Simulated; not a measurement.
Structure from Materials Project entry mp-12754 (possibly hypothetical), not relaxed further.

Input and log of a run on ThPt: DFT, PBEsol, all-electron LAPW, scalar-relativistic.

```yaml
crystal:
  lattice:
    - [1.9628198765, -5.6532280787, 0.0]
    - [1.9628198765, 5.6532280787, 0.0]
    - [0.0, 0.0, 4.44901241]
  atoms:
    - { symbol: Th, position: [0.86408608, 0.13591392, 0.25] }
    - { symbol: Th, position: [0.13591392, 0.86408608, 0.75] }
    - { symbol: Pt, position: [0.596136655, 0.403863345, 0.25] }
    - { symbol: Pt, position: [0.403863345, 0.596136655, 0.75] }
kpoints:
  mp_grid: { grid: [11, 11, 9] }
  band_path:
    path:
      - [0.0, 0.0, 0.0]
      - [-0.5, 0.5, 0.0]
      - [-0.2801375461, 0.7198624539, 0.0]
      - [0.2801375461, 0.2801375461, 0.0]
      - [0.0, 0.0, 0.0]
      - [0.0, 0.0, 0.5]
      - [0.2801375461, 0.2801375461, 0.5]
      - [-0.2801375461, 0.7198624539, 0.5]
      - [-0.5, 0.5, 0.5]
    npoints: 8
scf:
  occupations: { method: fermi_dirac, width: 0.05 }
hamiltonian:
  xc: pbesol
  pseudopotentials: { kind: all_electron, lapw: { basis_error: 0.001 } }
output:
  forces: true
  stress: true
  eigenvalues: true
  populations: true
  dos: { projected: true, de: 0.2, e_range: [-14, 8] }
```

Output:

```
Th: projections on atomic orbitals take those of the free atom 1s2 2s2 2p6 3s2 3p6 3d10 4s2 4p6 4d10 4f14 5s2 5p6 5d10 5f0 6s2 6p6 6d2 7s2, of charge +0.00 (hamiltonian.pseudopotentials.projection_atoms)
Pt: projections on atomic orbitals take those of the free atom 1s2 2s2 2p6 3s2 3p6 3d10 4s2 4p6 4d10 4f14 5s2 5p6 5d9 6s1, of charge +0.00 (hamiltonian.pseudopotentials.projection_atoms)
LAPW: plane waves up to 7.461 Å⁻¹, error target 1.0e-3 eV per atom; small_component_spin mean_spin; Pt in spheres of 1.538 Å, 42 of its electrons in bands, Dirac shells []; Th in spheres of 1.462 Å, 30 of its electrons in bands, Dirac shells []
Engine: dft
Pseudopotentials: kind: all_electron
Pseudopotential: Th, LAPW, valence charge 30, Koelling and Harmon's equation, gaussian nucleus
Pseudopotential: Pt, LAPW, valence charge 42, Koelling and Harmon's equation, gaussian nucleus
Functional definition: PBEsol
  exchange = pbesol_x
  correlation = pbesol_c
Crystal: 4 atoms, lattice volume = 98.735 Å³
Basis set: ecut = 212.07916537010314 eV, 691 PW (Γ), FFT grids on a1+a2, a2, a3, exchange–correlation at level 2
Bands: 87, of which v1, the nominal top of the filled ones, is band 72 counted from 1 (71 counted from 0)
Symmetry: 8 space group operations
Space group: Cmcm (ITA 63), of the structure as read, at distance tolerance 4.6e-5 Å
k-points: 180 of 1089
Non-local potential: Th, projectors of the file, none
Non-local potential: Pt, projectors of the file, none
Initial density: superposition of atomic densities (chi_scale 0.1, normalization cell, long waves kept (reshape's long-wave potential 0.01 eV rms))
Initial wavefunctions: plane waves of lowest kinetic energy (no species holds an atomic orbital)
Functional: x = pbesol(κ = 0.804, μ = 0.12345679012345678), c = pbesol(β = 0.046)
iter 1 solved again at ethr=1.40e-3 eV; its pass at ethr=1.00e-1 eV (dr2=2.02e0 eV) is discarded
SCF iter   1: F=—  HF=-2439893.285322 eV  |F-HF|=—  |Δ(HF+E_count)|=         —  Δρ=3.28e-2  dr2=2.02e0  ethr=1.40e-3  ⟨swp⟩=2.0  Hψ=96137  notcnv=0
preconditioner: auto → Kerker (q_TF=auto, 2.905 Å⁻¹)  [metal: Δε(μ)=0.001 eV  Ē_g=9.089 eV  σ=0.050 eV  W_gap=0.00  n_scr=40 (ndim 8)  ℏωp=23.6 eV  f_vac=0.000  D(μ)=2.64/eV (n_scr^D=12)]
SCF iter   2: F=—  HF=-2439894.725205 eV  |F-HF|=—  |Δ(HF+E_count)|=    1.44e0  Δρ=4.32e-2  dr2=4.74e0  ethr=1.40e-3  ⟨swp⟩=3.0  Hψ=49809  notcnv=0
SCF iter   3: F=—  HF=-2439891.752100 eV  |F-HF|=—  |Δ(HF+E_count)|=    2.97e0  Δρ=2.11e-2  dr2=1.06e0  ethr=1.40e-3  ⟨swp⟩=2.0  Hψ=46440  notcnv=0
SCF iter   4: F=—  HF=-2439891.470025 eV  |F-HF|=—  |Δ(HF+E_count)|=   2.82e-1  Δρ=7.76e-3  dr2=1.34e-1  ethr=7.35e-4  ⟨swp⟩=2.0  Hψ=47332  notcnv=0
iter 5 solved again at ethr=6.47e-6 eV; its pass at ethr=9.30e-5 eV (dr2=9.32e-3 eV) is discarded
SCF iter   5: F=—  HF=-2439891.452904 eV  |F-HF|=—  |Δ(HF+E_count)|=         —  Δρ=3.43e-3  dr2=9.32e-3  ethr=6.47e-6  ⟨swp⟩=2.1  Hψ=79126  notcnv=0
the basis was enlarged: its passes take 934.0 KiB over the memory plan, 1 of 1 planned eigensolver slots
SCF iter   6: F=—  HF=-2439891.447555 eV  |F-HF|=—  |Δ(HF+E_count)|=   5.35e-3  Δρ=3.80e-3  dr2=4.24e-2  ethr=6.47e-6  ⟨swp⟩=3.0  Hψ=48991  notcnv=0
SCF iter   7: F=—  HF=-2439891.440009 eV  |F-HF|=—  |Δ(HF+E_count)|=   7.55e-3  Δρ=2.32e-3  dr2=1.59e-2  ethr=6.47e-6  ⟨swp⟩=2.0  Hψ=45499  notcnv=0
SCF iter   8: F=—  HF=-2439891.435496 eV  |F-HF|=—  |Δ(HF+E_count)|=   4.51e-3  Δρ=7.46e-4  dr2=1.66e-3  ethr=6.47e-6  ⟨swp⟩=2.0  Hψ=44957  notcnv=0
SCF iter   9: F=—  HF=-2439891.435055 eV  |F-HF|=—  |Δ(HF+E_count)|=   4.41e-4  Δρ=2.30e-4  dr2=1.53e-4  ethr=1.15e-6  ⟨swp⟩=2.0  Hψ=47128  notcnv=0
SCF iter  10: F=—  HF=-2439891.435017 eV  |F-HF|=—  |Δ(HF+E_count)|=   3.76e-5  Δρ=4.11e-5  dr2=3.58e-6  ethr=1.06e-7  ⟨swp⟩=2.0  Hψ=47125  notcnv=0
SCF iter  11: F=—  HF=-2439891.435017 eV  |F-HF|=—  |Δ(HF+E_count)|=   5.58e-7  Δρ=1.96e-5  dr2=4.14e-7  ethr=2.49e-9  ⟨swp⟩=2.0  Hψ=47124  notcnv=0
SCF iter  12: F=—  HF=-2439891.435017 eV  |F-HF|=—  |Δ(HF+E_count)|=   8.61e-8  Δρ=8.01e-6  dr2=1.18e-7  ethr=2.87e-10  ⟨swp⟩=2.0  Hψ=47124  notcnv=0
SCF iter  13: F=-2439891.435017 eV  HF=-2439891.435017 eV  |F-HF|=6.05e-9  |Δ(HF+E_count)|=   3.45e-8  Δρ=1.57e-6  dr2=4.37e-9  ethr=8.19e-11  ⟨swp⟩=2.0  Hψ=47124  notcnv=0
SCF 1 converged in 13 iterations: F = -2439891.435017 eV  dr2 = 4.37e-9
NSCF: frozen V_eff on 65 k-points
SCF converged after 13 iterations
Free energy (F): -2439891.435017 eV
Harris-Foulkes:  -2439891.435017 eV  (|F-HF|=6.05e-9)
Internal energy: -2439891.412913 eV  (E = F + TS)
E sigma→0 (E₀):  -2439891.423965 eV
Entropy (-TS):   -0.022104 eV (-5.526 meV/atom)
Fermi energy:    22.602030 eV
--- Per-component energies (eV) ---
  E_band       = -11193.676817
  E_kinetic    = 2854517.967299
  E_xc         = -43624.828542
  E_electrostatic = -5250784.551671  (all electrons and nuclei)
  E_smearing   = -0.022104  (= −TS)
  E_closure    = 0.000000  (closes the sum)
  E_atoms      = -2439857.235794  (free atoms, spherical and without spin; not in F)
  Σ components = -2439891.435017   (vs F -2439891.435017, Δ=0.00e0)
  Basis errors (estimates in eV, not in F): energy 4.2e-4 per atom: plane waves 3.8e-4 (2.0e-4 summed), levels above the bands 4.9e-25, relativity 2.9e-8, radial functions 4.3e-5, core shells 1.5e-6; eigenvalues (radial functions only) 9.0e-7; not estimated: angular momenta, meshes, grids; target (lapw.basis_error) 1.0e-3; muffin-tin radii Pt 1.538 Å, Th 1.462 Å
--- Forces (eV/Å), atoms counted from 1 ---
  atom   1  Th     0.00000000     0.01432018     0.00000000
  atom   2  Th     0.00000000    -0.01432018     0.00000000
  atom   3  Pt     0.00000000     0.02796832     0.00000000
  atom   4  Pt     0.00000000    -0.02796832     0.00000000
  max |Σ_I F_I| component: 0.00e0 eV/Å
--- Stress (GPa, compression-positive) ---
       -3.620100       0.000000       0.000000
        0.000000      -4.418453       0.000000
        0.000000       0.000000      -3.912707
  P = ⅓ Tr σ = -3.9838 GPa (-39.838 kbar)
--- Band table (eV; the first three rows and the last of 180) ---
  k-point 0: bands = ["-280.9531", "-280.9531", "-280.9389", "-280.9389", "-280.9371", "-280.9371", "-280.9310", "-280.9310", "-280.9112", "-280.9112", "-253.1359", "-253.1359", "-160.8837", "-160.8837", "-160.8800", "-160.8800", "-160.8736", "-160.8736", "-76.3146", "-76.3127", "-61.5282", "-61.5282", "-61.5282", "-61.5279", "-61.5274", "-61.5273", "-61.5049", "-61.5049", "-61.5011", "-61.5011", "-44.8925", "-44.8923", "-44.8923", "-44.8922", "-44.8901", "-44.8901", "-44.8821", "-44.8820", "-44.8726", "-44.8724", "-44.8637", "-44.8637", "-44.8604", "-44.8603", "-30.5258", "-30.4943", "-30.4842", "-30.4784", "-30.4693", "-30.4393", "-17.1180", "-17.0334", "4.4578", "4.7630", "5.1706", "5.2691", "5.3034", "5.4030", "15.3931", "17.1798", "17.5304", "17.6395", "17.6565", "17.9296", "18.5088", "18.6891", "19.2255", "19.4793", "19.5406", "19.9189", "23.1306", "23.1629", "23.6735", "23.7635", "23.9554", "24.1068", "24.3481", "24.4072", "24.4458", "24.4836", "24.6095", "24.8811", "25.1457", "25.1521", "25.2303", "25.2860", "25.3305"]
  k-point 1: bands = ["-280.9531", "-280.9531", "-280.9389", "-280.9389", "-280.9371", "-280.9371", "-280.9310", "-280.9310", "-280.9112", "-280.9112", "-253.1359", "-253.1359", "-160.8837", "-160.8837", "-160.8800", "-160.8800", "-160.8736", "-160.8736", "-76.3146", "-76.3128", "-61.5282", "-61.5282", "-61.5282", "-61.5279", "-61.5274", "-61.5273", "-61.5049", "-61.5049", "-61.5011", "-61.5011", "-44.8925", "-44.8923", "-44.8923", "-44.8923", "-44.8901", "-44.8901", "-44.8821", "-44.8820", "-44.8725", "-44.8724", "-44.8637", "-44.8637", "-44.8604", "-44.8603", "-30.5254", "-30.4967", "-30.4840", "-30.4786", "-30.4671", "-30.4398", "-17.1144", "-17.0348", "4.4853", "4.7410", "5.1687", "5.2111", "5.2933", "5.3744", "15.5851", "17.2692", "17.4620", "17.7205", "17.8842", "18.0190", "18.5276", "18.7870", "19.2164", "19.5102", "19.5453", "19.8004", "22.9283", "23.2169", "23.5880", "23.6175", "23.9178", "24.0014", "24.0616", "24.5080", "24.5225", "24.5362", "24.5859", "24.8286", "25.1140", "25.2148", "25.2415", "25.2839", "25.3018"]
  k-point 2: bands = ["-280.9531", "-280.9531", "-280.9389", "-280.9389", "-280.9371", "-280.9371", "-280.9310", "-280.9310", "-280.9112", "-280.9112", "-253.1359", "-253.1359", "-160.8837", "-160.8837", "-160.8800", "-160.8800", "-160.8736", "-160.8736", "-76.3144", "-76.3130", "-61.5282", "-61.5282", "-61.5281", "-61.5279", "-61.5274", "-61.5273", "-61.5049", "-61.5049", "-61.5011", "-61.5011", "-44.8925", "-44.8923", "-44.8923", "-44.8923", "-44.8901", "-44.8901", "-44.8821", "-44.8820", "-44.8725", "-44.8724", "-44.8637", "-44.8637", "-44.8604", "-44.8604", "-30.5242", "-30.5021", "-30.4835", "-30.4790", "-30.4622", "-30.4412", "-17.1043", "-17.0394", "4.5652", "4.6913", "5.0640", "5.1653", "5.2664", "5.2914", "16.1110", "17.4330", "17.5682", "17.9402", "18.2418", "18.2714", "18.6006", "19.0252", "19.1983", "19.4237", "19.4902", "19.7915", "22.3218", "23.2658", "23.2834", "23.3424", "23.4585", "23.9000", "24.1007", "24.3975", "24.5063", "24.5951", "24.6922", "24.7617", "25.0384", "25.1728", "25.2799", "25.2840", "25.2987"]
  k-point 179: bands = ["-280.9531", "-280.9531", "-280.9389", "-280.9389", "-280.9371", "-280.9371", "-280.9310", "-280.9310", "-280.9112", "-280.9112", "-253.1359", "-253.1359", "-160.8837", "-160.8837", "-160.8800", "-160.8800", "-160.8736", "-160.8736", "-76.3138", "-76.3135", "-61.5282", "-61.5282", "-61.5281", "-61.5280", "-61.5274", "-61.5273", "-61.5049", "-61.5049", "-61.5011", "-61.5011", "-44.8924", "-44.8924", "-44.8923", "-44.8923", "-44.8901", "-44.8901", "-44.8821", "-44.8820", "-44.8725", "-44.8725", "-44.8637", "-44.8637", "-44.8604", "-44.8604", "-30.5188", "-30.5142", "-30.4817", "-30.4806", "-30.4510", "-30.4469", "-17.0664", "-17.0640", "4.3171", "4.3444", "5.1699", "5.2166", "5.2824", "5.3032", "18.1705", "18.2733", "18.3596", "18.4686", "18.5286", "18.6969", "18.8432", "18.9027", "19.0862", "19.2725", "19.3642", "19.4394", "20.6923", "21.1525", "23.4098", "23.4360", "23.4390", "23.5056", "24.1793", "24.4606", "24.6547", "24.7538", "24.7871", "24.7975", "25.0561", "25.1438", "25.3712", "25.4171", "25.4378"]
--- Löwdin populations: 4 sites ---
  site symbol       q [e]
     0     Th     90.1538
     1     Th     90.1538
     2     Pt     77.7339
     3     Pt     77.7339
  spilling = 0.000669 (of n_electrons = 336.000000)
```

A run of the calculation behind this (4 atoms in its input) took 8.9 min on one thread (processor not recorded). The program was a development build.
